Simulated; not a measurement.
**Pressure against volume in RbErSe₂**

The cell was found by a structure search, and a measured cell (COD) relaxes into it.

Method: DFT PBE, scalar-relativistic, plane waves, PAW, and for the lanthanide a 4f-in-core norm-conserving potential. Cutoff 770 eV, Γ-centred 6×6×6 mesh (4-atom cell), Gaussian smearing of 0.02 eV, no spin polarisation.

```cif
data_structure
_symmetry_space_group_name_H-M 'P 1'
_symmetry_Int_Tables_number 1
_cell_length_a 8.3412
_cell_length_b 8.3412
_cell_length_c 8.3412
_cell_angle_alpha 29.204
_cell_angle_beta 29.204
_cell_angle_gamma 29.204
_cell_volume 122.24
loop_
_atom_site_label
_atom_site_type_symbol
_atom_site_fract_x
_atom_site_fract_y
_atom_site_fract_z
_atom_site_occupancy
Rb1 Rb 0.50000 0.50000 0.50000 1
Er1 Er 0.00000 0.00000 0.00000 1
Se1 Se 0.73126 0.73126 0.73126 1
Se2 Se 0.26874 0.26874 0.26874 1
```

The cell was set to several volumes, with shape and atoms relaxed at each where symmetry leaves them free. Pressure is positive in compression, and energies count from the lowest row.

| row | V (Å³/atom) | P (GPa) | ΔE (meV/atom) | gap on mesh (eV) |
| --- | --- | --- | --- | --- |
| 1 | 26.892 | 6.26 | 63.9 | 1.65 |
| 2 | 27.809 | 4.29 | 33.9 | 1.75 |
| 3 | 28.725 | ? | ? | ? |
| 4 | 29.642 | 1.21 | 3.4 | 1.92 |
| 5 | 30.559 | 0.01 | 0.0 | 1.99 |
| 6 | 31.476 | -1.00 | 2.9 | 2.05 |
| 7 | 32.392 | -1.86 | 11.1 | 2.11 |
| 8 | 33.615 | -2.80 | 28.9 | 2.17 |

Question: Find B = −V·ΔP/ΔV from rows 4 and 6 and from rows 1 and 2, and from the two its slope B′ and its value B0 at zero pressure.

Answer: Rows 4 and 6 give −(29.642 + 31.476)/2 × (-1.00 − (1.21))/(31.476 − 29.642) = 36.8 GPa at a mean pressure of 0.10 GPa. Rows 1 and 2 give −(26.892 + 27.809)/2 × (4.29 − (6.26))/(27.809 − 26.892) = 58.8 GPa at a mean pressure of 5.28 GPa. So B′ = (58.8 − 36.8)/(5.28 − (0.10)) = 4.25 and B0 = 36.8 − 4.25 × (0.10) = 36.4 GPa. A third-order Birch–Murnaghan fit to all the energies gives B0 = 36.5 GPa and B′ = 4.5.

Question: Estimate the pressure and energy of row 3.

Answer: From row 5, V0 = 30.559 × (1 + (0.01)/36.4) = 30.567 Å³/atom. Murnaghan's form P = (B0/B′)·[(V0/V)^B′ − 1] gives (36.4/4.25) × [(30.567/28.725)^4.25 − 1] = 2.59 GPa; the computed pressure is 2.63 GPa, so the estimate is off by -0.04 GPa. The work of compression from row 4, with the mean of the two pressures, gives ΔE = 3.4 + (2.59 + 1.21)/2 × (29.642 − 28.725)/160.2 × 1000 = 14.3 meV/atom (1 eV/Å³ = 160.2 GPa); the computed value is 14.3 meV/atom.

Question: Fit the gap against pressure through the other rows and estimate it at the computed pressure of row 3.

Answer: Over the 7 rows the mean pressure is 0.8729 GPa and the mean gap is 1.949 eV. The sums of products of deviations are S_xx = 66.02 and S_xy = -3.777, so the slope is -3.777/66.02 = -0.05721 (r = -1.00, rms misfit 0.01 eV). At 2.63 GPa the line gives 1.949 + (-0.05721) × (2.63 − 0.8729) = 1.85 eV. The computed value is 1.84 eV, so the line is off by +0.01 eV, about as much as the largest miss among the fitted rows (0.01 eV).

Kohn–Sham gaps at this level usually fall short of measured ones. All volumes keep the k mesh of the relaxed cell. A later test with randomly moved atoms came back to the same energy, though modes that don't fit the test's cell weren't probed.

The lanthanide is trivalent by construction, without f bands, f moments or other valences.

Wall time of the runs with 4 atoms in the input, where recorded: PBE fixed-volume relaxation (7 runs), 64 to 73 s each; PBE cell relaxation (4 runs), 82 s to 7.6 min each. They ran on one thread of Arm Neoverse V1. Launch command: `dft run input.yaml --threads 1 --pin off --max-ram 2816MiB --backend cpu --events-out ev --progress --plain --runs-dir out`. Each time covers all that its run computed. The hosts were shared with other jobs. The program was a development build.
